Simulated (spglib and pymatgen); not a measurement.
**RhCl3 in C2/m**

```cif
data_Cl12Rh4
_chemical_formula_sum 'Rh4 Cl12'
_space_group_name_H-M_alt 'C2/m'
_space_group_IT_number 12
_space_group_name_Hall '-C 2y'
_cell_length_a 6.00055
_cell_length_b 10.39310
_cell_length_c 6.20099
_cell_angle_alpha 90.000
_cell_angle_beta 108.425
_cell_angle_gamma 90.000
loop_
_atom_site_label
_atom_site_type_symbol
_atom_site_symmetry_multiplicity
_atom_site_Wyckoff_symbol
_atom_site_fract_x
_atom_site_fract_y
_atom_site_fract_z
_atom_site_occupancy
Rh1 Rh 4 g 0.00000 0.16664 0.00000 1
Cl1 Cl 8 j 0.24851 0.32429 0.22317 1
Cl2 Cl 4 i 0.22169 0.00000 0.22382 1
```

### Question
How many optical modes are there at Γ, of which symmetry, and which show in IR and Raman spectra?

### Answer
Point group 2/m, 8 atoms in the primitive cell, 24 modes. Γ = 6Ag + 6Bg + 5Au + 7Bu. Acoustic: Au + 2Bu. IR active: 4Au + 5Bu. Raman active: 6Ag + 6Bg. Silent: none. (Labels as in phonopy's character tables, standard setting.)

### Question
Can this crystal be polar, piezoelectric or chiral, and how many independent tensor components has it?

### Answer
```
Property                                                                                                    Result
------------------------  ----------------------------------------------------------------------------------------
Point group                                                                                                    2/m
Centre of inversion                                                                                            yes
Chiral (Sohncke) group                                                                                          no
Spontaneous polarisation                                                                                 forbidden
Dielectric tensor                                                       4 independent; non-zero ε11, ε22, ε33, ε13
Piezoelectric tensor                                                                                      all zero
Elastic tensor            13 independent; non-zero C11, C12, C13, C15, C22, C23, C25, C33, C35, C44, C46, C55, C66
```

(Cartesian frame: b along y, a along x; Voigt indices.)

Coordinates from mp-27770 of the Materials Project (computed, not measured). Worked out with spglib and pymatgen to 0.01 Å.
